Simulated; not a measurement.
Data:

O:
```cif
data_O2
_chemical_formula_sum 'O2'
_space_group_name_H-M_alt 'P 1'
_space_group_IT_number 1
_cell_length_a 3.75206
_cell_length_b 3.75206
_cell_length_c 5.06138
_cell_angle_alpha 60.392
_cell_angle_beta 119.608
_cell_angle_gamma 119.158
loop_
_space_group_symop_operation_xyz
  'x, y, z'
loop_
_atom_site_label
_atom_site_type_symbol
_atom_site_fract_x
_atom_site_fract_y
_atom_site_fract_z
_atom_site_occupancy
O1 O 0.01557 0.98443 0.12983 1
O2 O 0.98443 0.01557 0.87017 1
```
The run started spin-polarised and ended ferromagnetic.

This is the PBEsol-relaxed structure.

### Question
All from PBEsol (plane waves, PAW), unless another level is named. Predict the band gap.

### Answer
1.84 eV (indirect).

### Question
Predict the smallest direct gap on the standard path.

### Answer
1.96 eV.

Space group C2/m (α-O2). The PBEsol relaxation kept the symmetry of its start. Spin order of the final state: ferromagnetic, chosen from 5 collinear starts compared on coarse meshes (near-ties went to the first, and starts can fall back to one state), not the ground state: one antiferromagnetic start ended marginally lower in energy, with a gap of 1.94 eV on its mesh. Textbook magnetic order: antiferromagnetic. The substance is a gas or liquid at ambient conditions; this is its low-temperature solid. No Hubbard U is applied. A crystal of weakly bound molecules computed without a dispersion correction: the cell and the soft elastic constants depend strongly on that.

Potentials: the later of the program's two PAW sets.
